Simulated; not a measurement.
A geometry of AlRh away from equilibrium: step 2 of the relaxation of a relaxed AlRh cell, doubled along one cell vector, shaken by Gaussian noise of σ = 0.08 Å a coordinate. Calculation: PBE (plane waves to 420 eV, PAW, scalar-relativistic). Γ-centred k-mesh 11×12×6 on the run's cell (coarser than for final values), Fermi–Dirac smearing 0.05 eV. The plane waves were selected for a different cell earlier on the path.

```xyz
4
Lattice="2.9830 -0.0106 -0.0006 -0.0060 1.5170 3.3349 0.0095 -2.9611 6.6365" Properties=species:S:1:pos:R:3 pbc="T T T"
Al     1.4284    -0.0121     0.3011
Al     1.5029    -1.5676     3.5032
Rh     0.0573    -0.0790     4.8937
Rh     0.0117    -1.4684     8.2094
```

Problem. What forces act on the atoms (eV/Å)?

Solution. 
```json
[
 {"atom": "Al1", "Fx": "0.61", "Fy": "-0.32", "Fz": "-0.20"},
 {"atom": "Al2", "Fx": "0.24", "Fy": "0.35", "Fz": "0.30"},
 {"atom": "Rh3", "Fx": "-0.55", "Fy": "0.23", "Fz": "-0.52"},
 {"atom": "Rh4", "Fx": "-0.29", "Fy": "-0.26", "Fz": "0.42"}
]
```

The path ends in Pm-3m (No. 221) (CsCl type). No spin polarisation in the result.

Of the parent cell (Amm2 (No. 38)): it is a generated cell of AlRh: the first start was made by a random draw of sites in a space group, and the end was not matched to a known phase here, so it may be hypothetical.

The first start was generated by a random draw of sites in a space group. Materials Project lists a structure of AlRh in the same space group, Pm-3m (No. 221); the sites were not compared with it, nor with measured phases.
